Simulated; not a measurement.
The relaxed structure here is a generated cell of Hf: the first start was made by placing the elements on the sites of a structure type, and the end was not matched to a known phase here, so it may be hypothetical. Known forms of Hf include space group No. 194.

The end point of a relaxation of Hf. Space group I4₁/amd (No. 141), AFLOW prototype A_tI4_141_a (A5, as in Sn). Computed with r2SCAN (plane waves to 500 eV, PAW, scalar-relativistic).

Space group I4₁/amd, origin choice 1 (No. 141); a = b = 5.518 Å, c = 3.003 Å, α = β = γ = 90.00°

```
atom  site  symmetry       x       y       z
----  ----  --------  ------  ------  ------
Hf      4a      -4m2  0.0000  0.0000  0.0000
```
(The calculation used a cell of 2 atoms; values per cell refer to that cell.)

```yaml
volume_per_atom: 22.86 Å³
band_gap: no gap (metallic)
Density of states at the Fermi level: about 0.98 states/eV/atom (0.05 eV Fermi–Dirac broadening, 18×18×18 k-mesh)
shortest_distances: Hf–Hf 2.86 Å
k-mesh: 18×18×18
```

Band energies at high-symmetry points (eV from the Fermi level; labels of this space group; no spin-orbit coupling), from −5 eV up to 3.9 eV:

```tsv
point	energies
Γ	-3.05 -1.07 -0.97 0.36
X	-3.94 -3.94 -0.45 -0.45 0.92 0.92 2.60 2.60
M	-3.35 -3.35 0.00 0.00 0.30 0.30 3.68 3.68
Z	-1.78 -1.78 -1.10 -0.68 0.01 1.72 2.75 2.75
Z0	-1.78 -1.78 -1.10 -0.68 0.01 1.72 2.75 2.75
P	-2.07 -2.07 -1.95 -1.95 1.74 1.74
N	-2.97 -2.35 -1.12 -0.20 0.71 1.97 2.09
```

No spin polarisation in the result.

The run could not lose the symmetry of its start, so the end can be a saddle point.

All atoms sit on sites fixed by symmetry, so only the cell could relax.
